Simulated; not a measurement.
**Levels of theory on AcSe (rocksalt start)**

The compound was started in one structure type and brought to zero pressure at each level (plane-wave PAW code unnamed, Gaussian smearing of 0.05 eV, scalar-relativistic unless SOC, spin–orbit coupling, is named).

The structure was built from a prototype; whether the compound forms in it isn't claimed.

The cell at LDA (neighbours within 15 % of each site's shortest distance, so a longer bond may be listed from one end only): Symmetry: Fm-3m, No. 225, cubic system. Conventional cell: a = 6.190 Å, b = 6.190 Å, c = 6.190 Å, α = 90.00°, β = 90.00°, γ = 90.00°. Ac (site symmetry m-3m) has 6 Se at 3.09 Å as nearest neighbours. Se (site symmetry m-3m) has 6 Ac at 3.09 Å as nearest neighbours.

| level | cutoff (eV) | k-mesh | final group | a (Å) | V (Å³/atom) | gap (eV) | B0 (GPa) | E_f (eV/atom) |
| --- | --- | --- | --- | --- | --- | --- | --- | --- |
| LDA | 600 | 8×8×8 | Fm-3m | 6.190 | 29.64 | metal | 76 | -1.94 |
| PBEsol | 600 | 8×8×8 | Fm-3m | 6.231 | 30.25 | metal | 72 | -1.91 |
| PBE | 600 | 10×10×10 | Fm-3m | 6.315 | 31.49 | metal | 63 | -1.87 |
| r²SCAN | 600 | 10×10×10 | Fm-3m | 6.317 | 31.51 | metal | 68 | -2.14 |

Volumes against PBE: LDA −5.9 %, PBEsol −3.9 %, r²SCAN +0.1 %. LDA < PBEsol < PBE is the usual order of volumes: a stronger gradient correction lowers the energy of inhomogeneous, expanded densities and so lengthens the bonds (here 2.0 % in length from LDA to PBE, a third of the change in volume). Of these two, the larger cell is the softer: stretching the LDA crystal to the PBE volume along its own (Murnaghan) curve would take its modulus to B0 (V0/V)^B0′ = 76 × (29.64/31.49)^4.4 = 58 GPa, against 63 GPa found, so volume alone would soften it more than is found. The formation energy spans 0.27 eV/atom over the functionals (r²SCAN lowest, PBE highest); the spread holds the functional's effect on the elements as well as on the compound.

The heavy elements are treated without spin–orbit coupling. All functionals run on datasets generated with PBE. E_f is the formation energy from the elements run alike, at 0 K, without zero-point energy or dispersion between the molecules, chains or layers of the solid elements; it is good to about 0.01 eV/atom as a calculation.

All runs used the PAW datasets of the set soft_2.

Wall time of the runs with 2 atoms in the input, where recorded: PBE single point (8 runs), 2.2 to 11 s each on 2 threads; PBEsol single point (5 runs), 1.7 to 6.5 s each on 4 threads; LDA single point (5 runs), 2.6 to 9.6 s each on 4 threads; r2SCAN single point (6 runs), 15 to 54 s each on 2 threads. They ran on various Arm Neoverse and Intel Xeon processors (where recorded). Launch command of the longest: `dft run input.yaml --threads 2 --pin off --max-ram 3072MiB --backend cpu --events-out ev --progress --plain --runs-dir out`. Each time covers all that its run computed. Some hosts were shared, and the program was a development build.
